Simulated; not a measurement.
Mg:
```yaml
crystal:
  lattice:
    - [1.59122, 0.91869, 7.71098]
    - [-1.59122, 0.91869, 7.71098]
    - [0.00000, -1.83738, 7.71098]
  atoms:
    - { symbol: Mg, position: [0.00000, 0.00000, 0.00000] }
    - { symbol: Mg, position: [0.22204, 0.22204, 0.22204] }
    - { symbol: Mg, position: [0.77796, 0.77796, 0.77796] }
```

Relaxed with PBEsol. Special points in fractions of this cell's reciprocal vectors: Γ (0.000, 0.000, 0.000); T (0.500, 0.500, 0.500); H2 (0.824, 0.176, 0.500); H0 (0.500, -0.176, 0.176); L (0.500, 0.000, 0.000); S0 (0.338, -0.338, 0.000); S2 (0.662, 0.000, 0.338); F (0.500, 0.000, 0.500).

### Question
List the band energies nearest the Fermi level at these points for plane-wave PAW PBEsol.

### Answer
In eV from the Fermi level; about four levels below and three above (degenerate sets whole), none deeper than 8.9 eV; points with the same levels are listed once.

```json
[
 {"k": "Γ", "below": "-6.99 -4.49 -4.48", "above": "2.72 2.72 11.19 11.19"},
 {"k": "T", "below": "-6.37 -6.35 -1.67 -1.18", "above": "7.81 7.83 11.03 11.03"},
 {"k": "H2", "below": "-0.46 -0.40 -0.35 -0.35", "above": "0.90 1.79 2.72"},
 {"k": "L", "below": "-2.11 -2.08 -0.83 -0.09", "above": "0.98 1.29 5.72"},
 {"k": "S0", "below": "-0.51 -0.43 -0.42", "above": "0.04 0.59 2.07"},
 {"k": "F", "below": "-1.93 -1.86 -1.34 -0.78", "above": "1.90 2.33 4.34"}
]
```

Space group R-3m (9R (Sm type)). The workflow started from a Materials Project entry (that database holds measured and hypothetical structures alike); the Crystallography Open Database copy checked does not list it. It is not the phase usual at ambient conditions (space group No. 194). The PBEsol relaxation kept the symmetry of its start; of distortions, only those at the zone centre were tested.

Potentials: the earlier of the program's two PAW sets. The files were generated under PBE; for other functionals the program regenerates the frozen cores, and for LDA and PBEsol the local potential too.
